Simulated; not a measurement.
SiGe in space group R-3m (No. 166; Si on 6c, Ge on 6c) under volume change, DFT-r²SCAN with PAW potentials, shape and atoms relaxed at each volume.

| V (Å³/atom) | E − E(relaxed) (meV/atom) | P (GPa) | gap on the k-mesh (eV) |
|---|---|---|---|
| 19.419 | 54.0 | 9.80 | 0.62 |
| 20.059 | 22.6 | 5.99 | 0.64 |
| 20.699 | 5.3 | 2.75 | 0.65 |
| 21.339 | 0.0 | 0.00 | 0.65 |
| 21.980 | 4.8 | -2.33 | 0.62 |
| 22.620 | 18.1 | -4.30 | 0.60 |
| 23.260 | 38.8 | -5.97 | 0.55 |

Task: What does a third-order Birch–Murnaghan fit give for V₀, B₀ and B′?

Result: V₀ = 21.34 Å³/atom, B₀ = 84.1 GPa, B′ = 4.5.

The start of the workflow was typed in or built on a structure type; neither database checked (COD, Materials Project) lists it. Its standing as an ambient phase is unchecked. The cell was relaxed with r²SCAN under the symmetry of its start; whether a distortion lowers the energy is not shown. Scalar-relativistic: spin–orbit coupling is off unless named, which matters more the heavier the elements.

Potentials: the later of the program's two PAW sets.
